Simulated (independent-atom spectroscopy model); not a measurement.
Angle-resolved photoemission from 0.38 nm Be on SiC

Simulated: angle-resolved photoelectron peak ratio of a uniform film on a substrate, with effective attenuation lengths from TPP-2M inelastic mean free paths (nominal band gaps) corrected for elastic scattering by the single-scattering albedo, Dirac-Hartree-Slater cross sections, magic-angle geometry in the dipole approximation. Angles are from the surface normal. Film Be (1.64 g/cm³) on SiC (3.21 g/cm³), photon energy 1486.7 eV, peaks Be 1s (film) and C 1s (substrate).

Attenuation lengths: 3.13 nm for the film peak in the film, 2.80 nm for the substrate peak in the film and 2.32 nm in the substrate.

The ratio is R = R∞·[1 − exp(−d/(L_f cos θ))]/exp(−d/(L_s cos θ)), with L_f and L_s the first two lengths and R∞ = 0.5990 the ratio of the bulk signals, which holds the third.

| emission angle (°) | film/substrate ratio |
| --- | --- |
| 0 | 0.0785 |
| 10 | 0.0798 |
| 20 | 0.0839 |
| 30 | 0.0917 |
| 40 | 0.105 |
| 45 | 0.115 |
| 50 | 0.127 |
| 55 | 0.145 |
